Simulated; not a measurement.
# Calculated with an electronic-structure code: Sr2InPd2, vacancy hop by nudged elastic band

Input:

```yaml
crystal:
  lattice:
    - [0.0, 5.986228, 0.0]
    - [10.402248, -5.986228, 0.0]
    - [1.948485, 0.0, -8.005149]
  atoms:
    - { symbol: Sr, position: [0.48514797, 0.34983188, 0.65180745] }
    - { symbol: Sr, position: [0.79215795, 0.1511566, 0.84973839] }
    - { symbol: Sr, position: [0.51487426, 0.14765437, 0.35219095] }
    - { symbol: Sr, position: [0.20995438, 0.35253299, 0.14831412] }
    - { symbol: Pd, position: [0.26626315, 0.12898058, 0.99603598] }
    - { symbol: Pd, position: [0.0067871, 0.36807427, 0.50471943] }
    - { symbol: Pd, position: [0.72780377, 0.36650575, 0.0068296] }
    - { symbol: Pd, position: [0.99816679, 0.13578961, 0.49624534] }
    - { symbol: In, position: [0.12945482, -0.00454967, 0.75216551] }
    - { symbol: In, position: [0.86509941, 0.00050749, 0.25275155] }
    - { symbol: Sr, position: [0.48975222, 0.84930844, 0.64883586] }
    - { symbol: Sr, position: [0.78799977, 0.64842726, 0.85404186] }
    - { symbol: Sr, position: [0.51093083, 0.64927683, 0.34992021] }
    - { symbol: Sr, position: [0.21736428, 0.85013573, 0.15227315] }
    - { symbol: Pd, position: [0.27165747, 0.63273389, 0.99864005] }
    - { symbol: Pd, position: [-0.00203598, 0.86256207, 0.50076874] }
    - { symbol: Pd, position: [1.00102961, 0.63207946, 0.49825241] }
    - { symbol: In, position: [0.13467121, 0.49791822, 0.75045689] }
    - { symbol: In, position: [0.86452238, 0.49765946, 0.25116632] }
kpoints:
  mp_grid: { grid: [3, 2, 2] }
magnetization:
  spin_polarized: false
scf:
  occupations: { method: gaussian, width: 0.1 }
hamiltonian:
  pseudopotentials: { kind: paw }
  xc: pbe
basis:
  ecutwfc: 420
neb:
  images: 3
  relax_end_points: true
  climbing: true
  f_tol: 0.1
  max_iterations: 40
  order_check: false
  final_atoms:
    - { symbol: Sr, position: [0.48514797, 0.34983188, 0.65180745] }
    - { symbol: Sr, position: [0.79215795, 0.1511566, 0.84973839] }
    - { symbol: Sr, position: [0.51487426, 0.14765437, 0.35219095] }
    - { symbol: Sr, position: [0.20995438, 0.35253299, 0.14831412] }
    - { symbol: Pd, position: [0.26626315, 0.12898058, 0.99603598] }
    - { symbol: Pd, position: [0.0067871, 0.36807427, 0.50471943] }
    - { symbol: Pd, position: [0.72780377, 0.36650575, 0.0068296] }
    - { symbol: Pd, position: [0.99816679, 0.13578961, 0.49624534] }
    - { symbol: In, position: [0.12945482, -0.00454967, 0.75216551] }
    - { symbol: In, position: [0.86509941, 0.00050749, 0.25275155] }
    - { symbol: Sr, position: [0.48975222, 0.84930844, 0.64883586] }
    - { symbol: Sr, position: [0.78799977, 0.64842726, 0.85404186] }
    - { symbol: Sr, position: [0.51093083, 0.64927683, 0.34992021] }
    - { symbol: Sr, position: [0.21736428, 0.85013573, 0.15227315] }
    - { symbol: Pd, position: [0.73358413, 0.86909187, 1.00520512] }
    - { symbol: Pd, position: [-0.00203598, 0.86256207, 0.50076874] }
    - { symbol: Pd, position: [1.00102961, 0.63207946, 0.49825241] }
    - { symbol: In, position: [0.13467121, 0.49791822, 0.75045689] }
    - { symbol: In, position: [0.86452238, 0.49765946, 0.25116632] }
```

Run with:

```bash
dft run input.yaml --threads 4 --pin off --max-ram 8192MiB --backend cpu --events-out ev --progress --plain --runs-dir out
```

Origin of the cell: a database entry, scaled a little.

The cell is 1×2×1 cells of Sr2InPd2 with one Pd taken out; atom 15 (Pd) hops into the empty site, 2.82 Å away before the end points are relaxed. All atoms were shaken by about 0.02 Å first.

Output (shortened):

```
SCF iter   1: F=—  HF=-99566.256575 eV  Δρ=2.85e-3  dr2=1.13e-1  defer=3
SCF iter   2: F=—  HF=-99566.276860 eV  Δρ=1.85e-3  dr2=5.67e-2  defer=6
SCF iter   3: F=—  HF=-99566.272822 eV  Δρ=1.05e-3  dr2=1.32e-2  defer=6
[… 3 lines left out …]
SCF iter   7: F=—  HF=-99566.271610 eV  Δρ=1.65e-5  dr2=2.43e-6  defer=6
SCF iter   8: F=—  HF=-99566.271609 eV  Δρ=6.17e-6  dr2=2.87e-7  defer=6
SCF iter   9: F=-99566.271609 eV  HF=-99566.271609 eV  Δρ=2.20e-6  dr2=5.26e-8
NEB iter   1: max|band force component| = 3.650e-1 eV/Å  barrier→ = 0.5899 eV  barrier← = 0.5896 eV  CI = image 2  Δτ_max = 0.1427 Å  (57 SCF iters)
NEB iter   2: max|band force component| = 9.724e-2 eV/Å  barrier→ = 0.4695 eV  barrier← = 0.4691 eV  CI = image 2  Δτ_max = 0.0461 Å  (27 SCF iters)
NEB iter   3: max|band force component| = 1.215e-1 eV/Å  barrier→ = 0.4544 eV  barrier← = 0.4540 eV  CI = image 2  Δτ_max = 0.0661 Å  (8 SCF iters)
NEB iter   4: max|band force component| = 4.516e-2 eV/Å  barrier→ = 0.4516 eV  barrier← = 0.4513 eV  CI = image 2  Δτ_max = 0.0000 Å  (23 SCF iters)
--- NEB band (5 images, 4 band iterations, 115 SCF iterations, 61 more in tests of the images' electronic states and relaxations of end points) ---
  forward barrier  = 0.451646 eV
  backward barrier = 0.451298 eV
  lagrangian_above_aufbau_ev (what the smearing adds, to first order; not taken off the barriers): saddle image -0.028238 eV, end points -0.035794 and -0.035050 eV
  climbing image's point = of an order that was not read
  energies are F+E_penalty+E_count in eV, relative to image 0
  image     s (Å)  Δ vs image 0  max|band force component| (eV/Å)
      0    0.0000      0.000000                                 —
      1    0.7062      0.212225                          4.516e-2
  *   2    1.4123      0.451646                          1.690e-2
      3    2.1163      0.213279                          4.062e-2
      4    2.8205      0.000348                                 —
```

The converged band:

```
image  path over all atoms (Å)  ΔF (eV)   Pd x      y  z (Å)
    0                     0.00    0.000   8.57  -2.16  -7.98
    1                     0.71    0.212   9.12  -1.83  -8.00
    2                     1.41    0.452   9.74  -1.49  -8.01
    3                     2.12    0.213  10.37  -1.15  -8.03
    4                     2.82    0.000  10.91  -0.82  -8.05
```

Highest image (2), forces in eV/Å:

```xyz
19
Lattice="0.000 5.986 0.000 10.402 -5.986 0.000 1.948 0.000 -8.005" Properties=species:S:1:pos:R:3:forces:R:3 pbc="T T T" image=2
Sr    4.897    0.861   -5.194    0.003   -0.005   -0.001
Sr    3.134    3.830   -6.857    0.017   -0.003   -0.001
Sr    2.239    2.143   -2.826   -0.003    0.005    0.001
Sr    4.003   -0.826   -1.163   -0.017    0.003    0.001
Pd    3.380    0.808   -7.992   -0.001   -0.004   -0.003
Pd    4.779   -2.158   -4.011    0.002   -0.005   -0.001
Pd    3.757    2.197   -0.028    0.001    0.004    0.003
Pd    2.357    5.163   -4.010   -0.002    0.005    0.002
In    1.363    0.718   -6.137   -0.012   -0.005   -0.003
In    0.435    5.094   -1.948    0.005    0.011   -0.006
Sr   10.107   -2.194   -5.104   -0.016   -0.015    0.005
Sr    8.362    0.962   -6.805    0.002   -0.003    0.002
Sr    7.432   -0.788   -2.916    0.016    0.015   -0.005
Sr    9.177   -3.944   -1.216   -0.002    0.003   -0.002
Pd    9.744   -1.491   -8.013    0.000    0.000    0.001
Pd    9.994   -5.216   -4.035    0.000    0.002   -0.008
Pd    7.545    2.234   -3.986    0.000   -0.002    0.008
In    6.701   -2.090   -6.073   -0.005   -0.012    0.006
In    5.774    2.287   -1.884    0.012    0.005    0.002
```

Barrier of this path: 0.45 eV forwards, 0.45 eV backwards, after 4 band iterations.

Caveats: the k mesh is coarse if the cell is a metal; a small cell with a neutral vacancy and no spin, whose shape can make like sites unlike; the cell is held at a rescaled volume, and strain moves barriers; the hop was drawn among near neighbours and need not be the easiest path; few images and a loose tolerance, and neither the top nor the ends were tested for their order.

It ran for 110 s on 4 threads of AMD EPYC 9R45 (Zen 5) (shared host), peak memory 3.3 GiB, from the program's own first density.
